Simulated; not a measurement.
NaF in space group P6_3/mmc (No. 194; Na on 2d, F on 2c) under volume change, the unnamed program at the PBE level (PAW), shape and atoms relaxed at each volume.

```tsv
V (Å³/atom)	E − E(relaxed) (meV/atom)	P (GPa)	gap on the k-mesh (eV)
14.255	17.0	4.19	5.80
14.725	___	___	___
15.195	1.7	1.18	5.59
15.665	0.0	0.01	5.50
16.135	1.5	-0.98	5.41
16.605	___	___	___
17.075	12.0	-2.53	5.24
```

**Question.** Fill in the missing entries.

**Answer.** 
- 16.605, E − E(relaxed) (meV/atom): 5.6
- 16.605, P (GPa): -1.82
- 16.605, gap on the k-mesh (eV): 5.32
- 14.725, E − E(relaxed) (meV/atom): 7.1
- 14.725, P (GPa): 2.56
- 14.725, gap on the k-mesh (eV): 5.70

**Question.** What does a third-order Birch–Murnaghan fit give for V₀, B₀ and B′?

**Answer.** V₀ = 15.67 Å³/atom, B₀ = 35.8 GPa, B′ = 4.5.

**Question.** How does the gap respond to pressure near equilibrium?

**Answer.** dE_g/d ln V ≈ -3.1 eV, so dE_g/dP = −(dE_g/d ln V)/B₀ ≈ 88 meV/GPa (for the gap sampled on this mesh).

The start of the workflow was typed in or built on a structure type; neither database checked (COD, Materials Project) lists it. It is not the phase usual at ambient conditions (space group No. 225). The PBE relaxation kept the symmetry of its start; its stability against distortions is not shown here.

Potentials: the later of the program's two PAW sets.
